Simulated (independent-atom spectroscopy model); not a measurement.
X-ray reflectivity of CdTe / SrTiO₃

Calculated: specular X-ray reflectivity by Parratt recursion with Névot-Croce roughness and Henke factors; no beam divergence or background; θ is the grazing angle of incidence, not 2θ. Photon energy 6930.3 eV; layers from the top.

```tsv
layer	density (g/cm³)	thickness (nm)	roughness of its top (nm)
CdTe	5.1	2.01	0.32
SrTiO₃	5.12	substrate	0.4
```

(θ (°), log₁₀ R): (0.100, -0.03), (0.150, -0.04), (0.200, -0.06), (0.250, -0.08), (0.300, -0.12), (0.350, -0.22), (0.400, -0.85), (0.450, -1.28), (0.500, -1.58), (0.550, -1.84), (0.600, -2.05), (0.650, -2.24), (0.700, -2.41), (0.750, -2.57), (0.800, -2.71), (0.850, -2.84), (0.900, -2.96), (0.950, -3.07), (1.000, -3.18), (1.050, -3.27), (1.100, -3.36), (1.150, -3.44), (1.200, -3.52), (1.250, -3.59), (1.300, -3.66), (1.350, -3.72), (1.400, -3.78), (1.450, -3.84), (1.500, -3.90), (1.550, -3.95), (1.600, -4.00), (1.650, -4.05), (1.700, -4.11), (1.750, -4.16), (1.800, -4.21), (1.850, -4.26), (1.900, -4.31), (1.950, -4.36), (2.000, -4.41), (2.050, -4.46), (2.100, -4.52), (2.150, -4.57), (2.200, -4.62), (2.250, -4.68), (2.300, -4.73), (2.350, -4.79), (2.400, -4.85), (2.450, -4.90), (2.500, -4.96), (2.550, -5.02), (2.600, -5.08), (2.650, -5.14), (2.700, -5.20), (2.750, -5.26), (2.800, -5.32), (2.850, -5.38), (2.900, -5.44), (2.950, -5.50), (3.000, -5.56), (3.050, -5.61)

The reflectivity stays below one half from 0.4° on. Away from its ends the grid shows no minima deeper than 0.02 in log₁₀ R, and log₁₀ R is -5.6 at 3.05°.
